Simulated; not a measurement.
Consider the following.

Sr$_{3}$BiN:
```yaml
crystal:
  lattice:
    - [5.22353, 0.00000, 0.00000]
    - [0.00000, 5.22353, 0.00000]
    - [0.00000, 0.00000, 5.22353]
  atoms:
    - { symbol: Sr, position: [0.50000, 0.50000, 0.00000] }
    - { symbol: Sr, position: [0.00000, 0.50000, 0.50000] }
    - { symbol: Sr, position: [0.50000, 0.00000, 0.50000] }
    - { symbol: Bi, position: [0.00000, 0.00000, 0.00000] }
    - { symbol: N, position: [0.50000, 0.50000, 0.50000] }
```

This is the r²SCAN-relaxed structure.

Question: All from DFT-r²SCAN with PAW potentials, unless another level is named. Give the Bader charges.

Answer: Sr +1.37, Bi -2.05, N -2.05 e.

Space group Pm-3m (anti-perovskite). The first step of the workflow began from a Materials Project structure, measured or hypothetical; the Crystallography Open Database copy checked does not list it. Its standing as an ambient phase is unchecked. Symmetry was held in the r²SCAN relaxation; whether a distortion lowers the energy is not shown. Scalar-relativistic: spin–orbit coupling is off unless named, which matters more the heavier the elements.

Potentials: the later of the program's two PAW sets.
